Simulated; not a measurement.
Ga:
```
CELL_PARAMETERS angstrom
      3.82686    -2.28481     0.00000
      3.82686     2.28481     0.00000
      0.00000     0.00000     4.54366
ATOMIC_POSITIONS crystal
  Ga 0.98955 0.33463 0.25000
  Ga 0.01045 0.66537 0.75000
  Ga 0.33463 0.98955 0.75000
  Ga 0.66537 0.01045 0.25000
```

Relaxed with PBEsol.

### Question
Decompose the optical modes at the zone centre into irreducible representations, and say which are infrared and Raman allowed.

### Answer
Point group mmm: Γ_opt = 2Ag + Au + 2B1g + B2g + B2u + B3g + B3u. Infrared: B2u, B3u. Raman: Ag, B1g, B2g, B3g.

### Question
Assign frequencies (DFPT, DFT-PBEsol with PAW potentials).

### Answer
B1g 67, Au 73, Ag 88, B2g 92, B1g 156, B3g 184, B3u 190, B2u 215, Ag 243 cm⁻¹.

Subscripts of B labels follow the axes of the standard setting.

Space group Cmcm. The workflow started from a Materials Project entry (that database holds measured and hypothetical structures alike); the Crystallography Open Database files this formula in space group No. 63, but the cells were not matched. It is not the phase usual at ambient conditions (space group No. 64). The PBEsol relaxation kept the symmetry of its start; of distortions, only those at the zone centre were tested. As this level gives no gap, phonon frequencies hold no LO–TO term and depend on the k-mesh and smearing (Fermi–Dirac, 0.1 eV here).

Potentials: the later of the program's two PAW sets.
